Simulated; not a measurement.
# SiTe7: a first pass over candidate cells

Level of theory: DFT PBE, scalar-relativistic, plane waves, PAW. Each cell gets a short relaxation within its symmetry: 420 eV, a coarse mesh through Γ, smearing of 0.2 eV, at most 16 steps to 0.08 eV/Å and 0.8 GPa. No spin polarisation. Energies are free energies per atom, good to about 0.1 eV/atom between metallic cells, end volumes are rough, and groups of ends are read at 0.1 Å.

The candidates are structure types from databases with the species swapped, cells proposed by chemical analogy and random cells on Wyckoff sites, with guessed sizes.

| # | made from | sites | V start (Å³/atom) |
| --- | --- | --- | --- |
| 1 | proposed by analogy (R3m) | Si 3a; Te 9b, 9b, 3a | 30.6 |
| 2 | random sites (P6/mmm) | Si 1b; Te 6k, 1a | 32.3 |
| 3 | random sites (R3m) | Si 3a; Te 18c, 3a | 37.8 |
| 4 | random sites (P6/mmm) | Si 1a; Te 2c, 4h, 1b | 35.3 |
| 5 | random sites (P-6m2) | Si 1a; Te 3k, 2i, 2h | 39.4 |
| 6 | proposed by analogy (P-3m1) | Si 1a; Te 2d, 2d, 2d, 1b | 30.5 |
| 7 | proposed by analogy (P-43m) | Si 1a; Te 4e, 3c | 30.7 |
| 8 | LiMg7 cell (P-6m2) | Si 1f; Te 3k, 3j, 1c | 42.9 |
| 9 | Mg7Al cell (P-6m2) | Si 1a; Te 3j, 3k, 1f | 41.1 |
| 10 | random sites (I4/mmm) | Si 2a; Te 8h, 4d, 2b | 37.4 |
| 11 | random sites (P2/m) | Si 1e; Te 2l, 2i, 1d, 2k | 36.8 |
| 12 | Mg7Zn cell (P-6m2) | Si 1b; Te 3k, 3j, 1e | 40.5 |
| 13 | random sites (Cmmm) | Si 2a; Te 2c, 2b, 4j, 4l, 2d | 38.2 |
| 14 | random sites (R-3m) | Si 3a; Te 18h, 3b | 38.1 |
| 15 | random sites (P-62m) | Si 1a; Te 6i, 1b | 39.6 |
| 16 | Mg7Sn cell (P-6m2) | Si 1a; Te 3j, 3k, 1d | 39.1 |
| 17 | proposed by analogy (Fm-3m) | Si 4a; Te 24d, 4b | 30.6 |
| 18 | Fe7Co cell (Im-3m) | Si 2a; Te 6b, 8c | 32.9 |
| 19 | random sites (F-43m) | Si 4a; Te 24f, 4d | 37.3 |
| 20 | random sites (Pmmm) | Si 1c; Te 1h, 4x, 1a, 1e | 36.4 |
| 21 | random sites (R-3m) | Si 3b; Te 9e, 9d, 3a | 39.1 |
| 22 | random sites (P6/mmm) | Si 1a; Te 6i, 1b | 36.0 |
| 23 | random sites (Fm-3m) | Si 4b; Te 24d, 4a | 34.1 |
| 24 | random sites (Fm-3m) | Si 4b; Te 24e, 4a | 37.7 |
| 25 | Zn7Mo cell (Fm-3m) | Si 4a; Te 24d, 4b | 30.5 |
| 26 | random sites (P4/m) | Si 1d; Te 4k, 2f, 1c | 38.3 |
| 27 | Si7Ge cell (P-43m) | Si 1a; Te 4e, 3c | 41.8 |
| 28 | random sites (P4mm) | Si 1a; Te 4d, 1b, 2c | 31.0 |
| 29 | random sites (P-62m) | Si 1b; Te 6k, 1a | 34.6 |

**Question.** What does the screen give?

**Answer.** The lowest end has space group P-3m1 (No. 164) and 30.1 Å³/atom; only candidate 6 reaches it. The lowest start before relaxing, candidate 6, is that one.

```tsv
#	E start (eV/atom)	E end (eV/atom)	end group	V end (Å³/atom)	finished	same end as
6	0.02	0.00	P-3m1	30.1	yes	-
28	1.09	0.12	P4mm	37.8	yes	-
1	0.19	0.14	R3m	32.0	yes	-
8	1.05	0.23	P-6m2	29.5	yes	-
12	0.92	0.23	P-6m2	29.5	yes	8
16	0.86	0.23	P-6m2	29.6	yes	8
9	0.96	0.23	P-6m2	29.4	yes	8
10	0.63	0.23	I4/mmm	29.0	yes	-
26	5.00	0.23	P4/mmm	47.8	yes	-
14	0.75	0.26	R-3m	33.3	yes	-
15	0.54	0.26	P-62m	33.0	yes	-
27	0.47	0.29	P-43m	41.8	yes	-
7	0.87	0.29	P-43m	41.2	yes	27
11	0.50	0.31	P2/m	32.9	stopped early	-
18	0.47	0.32	Im-3m	27.0	yes	-
19	2.30	0.33	F-43m	31.9	yes	-
3	0.47	0.34	R3m	36.9	yes	-
22	0.81	0.35	P6/mmm	28.5	yes	-
4	0.45	0.40	P6/mmm	31.7	yes	-
29	2.92	0.40	P6/mmm	40.7	yes	-
2	5.01	0.42	P6/mmm	47.2	yes	-
21	0.54	0.43	R-3m	28.5	yes	-
25	0.52	0.47	Fm-3m	27.6	yes	-
17	0.52	0.47	Fm-3m	27.6	yes	25
23	0.65	0.47	Fm-3m	27.6	yes	25
24	0.65	0.50	Fm-3m	44.8	yes	-
13	2.25	0.53	Cmmm	54.3	yes	-
20	1.86	0.61	Pmmm	45.1	yes	-
5	1.05	0.71	P-6m2	34.6	yes	-
```

Energies count from the lowest end; groups are read at 0.1 Å. Cells stopped early, at the step cap or the time limit, are upper bounds. Ends are matched loosely, so a merged end can be a slightly distorted copy, and ends listed apart can be strained forms of one structure.

No dispersion correction is applied, so the spacing and binding between layers, chains or molecules are poorly described (P4mm), and this can change margins and order among such cells. Spin–orbit coupling, which can matter for Te, is left out. The runs shown took about 41 CPU minutes on Intel(R) Xeon(R) Platinum 8259CL CPU @ 2.50GHz (Skylake/Cascade Lake), a shared host. Some types were kept out of the candidates beforehand, so the set may lack a known form.
